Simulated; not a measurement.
**TiHg: all-electron results**

```
Ti Hg
1.0
     3.01555    0.00000    0.00000
     0.00000    3.01555    0.00000
     0.00000    0.00000    4.10115
Ti Hg
1 1
Direct
  0.50000 0.50000 0.50000
  0.00000 0.00000 0.00000
```

Atom numbers follow the list: Ti1, Hg2.

Structure from Materials Project entry mp-1526 (possibly hypothetical), not relaxed further.

The magnetic state is the one reached from the start moments; no search over orders was made, so it needn't be the ground state.

Spin–orbit coupling is left out, though it moves levels of the heavy atoms by tenths of an eV or more.

Levels of theory: DFT, r2SCAN, all-electron LAPW, scalar-relativistic; DFT, r2SCAN, PAW with the program's default frozen-core files, scalar-relativistic; DFT, r2SCAN, all-electron PAW with datasets made for the crystal, scalar-relativistic.

For LAPW: a Γ-centred 12×12×9 k mesh, Fermi–Dirac smearing of 0.03 eV, basis error target 0.5 meV/atom, spin-polarised from start moments Ti1 1 μB. PAW takes a cutoff of 500 eV at this cell (files made with PBE, cores remade for this functional). The crystal-made all-electron datasets (AE datasets) take a cutoff of 260 eV at this cell. The runs share mesh, smearing and spin set-up. Values come from LAPW unless marked.

```yaml
Bader_charges_from_the_PAW_run: Ti1 +1.17, Hg2 -1.17 e
Volume_per_atom: 18.65 Å³
```

**Question.** Contact hyperfine fields (crystal-made datasets): what does the calculation give?

**Answer.** Ti1 0.9, Hg2 -84.0 T, core polarisation included, positive along the moment of the spin-up electrons.

**Question.** Predict this quantity. Pressure at this cell.

**Answer.** -0.42 GPa.

**Question.** Give the computed value. Moments in the spheres.

**Answer.** Ti1 0.99, Hg2 0.01 μB.

**Question.** Density of states at the Fermi level (0.2 eV bin): what does the calculation give?

**Answer.** 1.29 states/eV per cell.

**Question.** Moment of the cell: what does the calculation give?

**Answer.** 1.12 μB.

**Question.** Löwdin charges (with 0.69 e of the cell spilling out of the atomic basis, so their sizes and signs hang on that basis): what does the calculation give?

**Answer.** Ti1 -0.09, Hg2 0.78 e.

**Question.** Stress xx, yy, zz (compression positive): what does the calculation give?

**Answer.** -0.68, -0.68, 0.10 GPa.

**Question.** Give the computed value. Band gap.

**Answer.** none: bands cross the Fermi level, a metal.

Cost: 3 timed runs behind this (inputs of 2 atoms) took 62 s to 2.7 min of wall time each, on one thread (processor not recorded). The program was a development build.
